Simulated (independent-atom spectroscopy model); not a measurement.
Calculated for a thin film: kinematic factor at the mean atomic weight, Rutherford cross section in the laboratory frame with L'Ecuyer screening, area = atoms × cross section. Energy loss, isotope splitting and nuclear resonances are left out, resolution is ideal, and atoms about as light as the ion give no peak. Conditions: 0.2 MeV ¹H ions, scattering angle 170°.

**Question.** Which composition gives this spectrum?

```
energy (keV)  relative intensity
       194.1                16.3
       196.1               100.0
```

In this model the signal per atom, relative to the largest, is 0.490 for the peak at 194.1, 1.00 for the peak at 196.1.

A. CsHg
B. CsHg₂
C. Cs₅Hg₁₉
D. CsHg₃

**Answer.** D. Assignments: 194.1 Cs, 196.1 Hg. Intensity over signal per atom gives Cs 16.3/0.490 ≈ 33, Hg 100.0/1.00 ≈ 100, in the ratio 1 : 3.
